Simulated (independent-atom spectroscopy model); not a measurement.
# X-ray reflectivity of TaN / Co / Au / SiO₂

Simulated: specular X-ray reflectivity by Parratt recursion with Névot-Croce roughness and Henke factors; no beam divergence or background; θ is the grazing angle of incidence, not 2θ. Photon energy 8047.8 eV; layers from the top.

| layer | density (g/cm³) | thickness (nm) | roughness of its top (nm) |
| --- | --- | --- | --- |
| TaN | 13.5 | 18.7 | 0.25 |
| Co | 8.34 | 2.42 | 0.81 |
| Au | 17.66 | 2.28 | 0.3 |
| SiO₂ | 2.2 | substrate | 0.65 |

(θ (°), log₁₀ R): (0.090, -0.01), (0.130, -0.02), (0.170, -0.03), (0.210, -0.03), (0.250, -0.04), (0.290, -0.05), (0.330, -0.06), (0.370, -0.08), (0.410, -0.12), (0.450, -0.21), (0.490, -0.62), (0.530, -0.81), (0.570, -1.32), (0.610, -1.28), (0.650, -1.18), (0.690, -1.83), (0.730, -2.12), (0.770, -1.43), (0.810, -1.49), (0.850, -2.22), (0.890, -2.58), (0.930, -1.76), (0.970, -1.72), (1.010, -2.16), (1.050, -3.68), (1.090, -2.32), (1.130, -2.04), (1.170, -2.22), (1.210, -3.01), (1.250, -3.40), (1.290, -2.56), (1.330, -2.47), (1.370, -2.81), (1.410, -4.04), (1.450, -3.38), (1.490, -2.91), (1.530, -2.94), (1.570, -3.36), (1.610, -4.11), (1.650, -3.55), (1.690, -3.28), (1.730, -3.35), (1.770, -3.68), (1.810, -4.02), (1.850, -3.84), (1.890, -3.66), (1.930, -3.65), (1.970, -3.81), (2.010, -4.09), (2.050, -4.22), (2.090, -4.00), (2.130, -3.84), (2.170, -3.90), (2.210, -4.21), (2.250, -4.62), (2.290, -4.28), (2.330, -4.00), (2.370, -4.01), (2.410, -4.34), (2.450, -4.96)

The reflectivity stays below one half from 0.49° on. Away from its ends the grid shows 10 minima deeper than 0.02 in log₁₀ R, and log₁₀ R is -5.0 at 2.45°.
